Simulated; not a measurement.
Relaxed HgSe (zinc blende):

```xyz
2
Lattice="0.0000 3.0666 3.0666 3.0666 0.0000 3.0666 3.0666 3.0666 0.0000" Properties=species:S:1:pos:R:3 pbc="T T T"
Se     1.5333     1.5333     1.5333
Hg     0.0000     0.0000     0.0000
```

All values below come from PBEsol (plane waves to 420 eV, PAW, scalar-relativistic). k mesh 8×8×8 (Γ-centred), Fermi-Dirac smearing 0.05 eV. With partly filled bands, energies and forces of such displacements shift with the k mesh and the smearing. At this level the bands of HgSe touch or barely overlap. HgSe was relaxed with its symmetry unable to fall. Spin-orbit coupling is left out, though Hg is heavy. The PAW data are the program's earlier set.

One atom of the cell was then moved (with its periodic images), all else fixed, and the forces (eV/Å) came out as:

| atom | Fx | Fy | Fz |
|---|---|---|---|
| Se1 | -0.247 | -0.247 | -0.247 |
| Hg2 | 0.247 | 0.247 | 0.247 |

With two atoms only their relative shift counts; take Se1 as fixed.

### Question
Which atom was moved, and by which vector (Å)?

### Answer
Hg2, by (-0.12, -0.12, -0.12), 0.22 Å in all.

(For displaced atoms, the force is minus the slope of the energy, and its curvature is a force constant, which sets phonon frequencies.)
